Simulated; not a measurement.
Two-dimensional As, first-principles data

As:
```yaml
crystal:
  lattice:
    - [5.64431, 0.00000, 0.00000]
    - [0.00000, 5.64431, 0.00000]
    - [0.00000, 0.00000, 32.00000]
  atoms:
    - { symbol: As, position: [0.00000, 0.00000, 0.50000] }
    - { symbol: As, position: [0.50000, 0.50000, 0.50000] }
    - { symbol: As, position: [0.15351, 0.65351, 0.54142] }
    - { symbol: As, position: [0.84649, 0.34649, 0.54142] }
    - { symbol: As, position: [0.34649, 0.15351, 0.45858] }
    - { symbol: As, position: [0.65351, 0.84649, 0.45858] }
```
The layer is periodic in x and y and isolated along z.

Method: DFT-r²SCAN+D4 with PAW potentials. Lattice and atoms are relaxed at this level; other levels are named.

Structure:

```json
{
 "In-plane lattice": "a = 5.644 Å",
 "distance_between_the_outermost_nuclei": "2.65 Å"
}
```

Electronic structure:

```json
{
  "electronic_character": "metallic",
  "work_function": "4.21 eV"
}
```

Space group P-42_1m. The layer was typed in or built on a layer type; whether it exists free-standing was not checked. The cell was relaxed with r²SCAN+D4 under the symmetry of its start; whether a distortion lowers the energy is not shown.

Potentials: the later of the program's two PAW sets.
